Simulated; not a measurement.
MoPt:
```cif
data_MoPt
_chemical_formula_sum 'Pt1 Mo1'
_space_group_name_H-M_alt 'P 1'
_space_group_IT_number 1
_cell_length_a 2.69978
_cell_length_b 2.69978
_cell_length_c 4.08978
_cell_angle_alpha 90.000
_cell_angle_beta 90.000
_cell_angle_gamma 90.000
loop_
_space_group_symop_operation_xyz
  'x, y, z'
loop_
_atom_site_label
_atom_site_type_symbol
_atom_site_fract_x
_atom_site_fract_y
_atom_site_fract_z
_atom_site_occupancy
Pt1 Pt 0.00000 0.00000 0.00000 1
Mo1 Mo 0.50000 0.50000 0.50000 1
```

Relaxed with PBEsol.

Decompose the optical modes at the zone centre into irreducible representations, and say which are infrared and Raman allowed.

Point group 4/mmm: Γ_opt = A2u + Eu. Infrared: A2u, Eu. Raman: none.

Assign frequencies (DFPT, the unnamed program at the PBEsol level (PAW)).

Eu 137, A2u 190 cm⁻¹.

Space group P4/mmm (L1₀ or tetragonal B2). The start of the workflow was typed in or built on a structure type; neither database checked (COD, Materials Project) lists it. Its standing as an ambient phase is unchecked. The cell was relaxed with PBEsol under the symmetry of its start; of distortions, only those at the zone centre were tested. The run is not spin-polarised. As this level gives no gap, phonon frequencies hold no LO–TO term and depend on the k-mesh and smearing (Fermi–Dirac, 0.1 eV here). Scalar-relativistic: spin–orbit coupling is off unless named, which matters more the heavier the elements.

Potentials: the earlier of the program's two PAW sets. The files were generated under PBE; for other functionals the program regenerates the frozen cores, and for LDA and PBEsol the local potential too.
